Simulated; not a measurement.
SiNi₃:
```cif
data_Ni3Si
_chemical_formula_sum 'Si1 Ni3'
_space_group_name_H-M_alt 'P 1'
_space_group_IT_number 1
_cell_length_a 3.42803
_cell_length_b 3.42803
_cell_length_c 3.42803
_cell_angle_alpha 90.000
_cell_angle_beta 90.000
_cell_angle_gamma 90.000
loop_
_space_group_symop_operation_xyz
  'x, y, z'
loop_
_atom_site_label
_atom_site_type_symbol
_atom_site_fract_x
_atom_site_fract_y
_atom_site_fract_z
_atom_site_occupancy
Si1 Si 0.00000 0.00000 0.00000 1
Ni1 Ni 0.00000 0.50000 0.50000 1
Ni2 Ni 0.50000 0.00000 0.50000 1
Ni3 Ni 0.50000 0.50000 0.00000 1
```

Relaxed with LDA.

Question: Decompose the optical modes at the zone centre into irreducible representations, and say which are infrared and Raman allowed.

Answer: Point group m-3m: Γ_opt = 2T1u + T2u. Infrared: T1u. Raman: none.

Question: Assign frequencies (DFPT, the unnamed program at the LDA level (PAW)).

Answer: T2u 211, T1u 242, T1u 345 cm⁻¹.

Space group Pm-3m (Cu3Au type). Symmetry was held in the LDA relaxation; of distortions, only those at the zone centre were tested. No spin polarisation was allowed. As this level gives no gap, phonon frequencies hold no LO–TO term and depend on the k-mesh and smearing (Fermi–Dirac, 0.1 eV here).

Potentials: the later of the program's two PAW sets.
